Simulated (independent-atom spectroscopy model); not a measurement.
**CaAl₂SiO₆: X-ray fluorescence**

Material: CaAl₂SiO₆, density 3.332 g/cm³ (from a DFT-relaxed cell). Simulated primary fluorescence of a thick homogeneous sample (Sherman equation, xraylib cascade cross sections); no secondary enhancement or detector response. Only a fixed set of main lines is modelled (Kα, Kβ; from Sc Lℓ, Lη, Lα, Lβ1-4,6,15, Lγ1-3; from Gd Mα and Mβ, which are rough), and Siegbahn partners within 80 eV are merged at their weighted mean. Lines under 1 keV or 0.3 % are left out.

Conditions: 30 keV photons, incidence 90°, take-off 30° from the surface.

```tsv
energy (keV)	assignment	relative intensity	depth (μm)
1.487	Al Kα1,2	1.8	1.3
1.740	Si Kα1,2	1.3	1.0
3.690	Ca Kα1,2	100.0	5.7
4.013	Ca Kβ1,3	15.8	7.2
```

The depth is the 1/e sampling depth of each line in this geometry.

Question: How do the shares of the listed intensity compare with the atomic fractions?

Answer: Ca: 97.4 % of the intensity, 10.0 % of the atoms; Al: 1.5 % of the intensity, 20.0 % of the atoms; Si: 1.1 % of the intensity, 10.0 % of the atoms. Excitation, fluorescence yield and absorption in the matrix differ from line to line. No peak is listed for O (not excited, outside the range or under the cut).
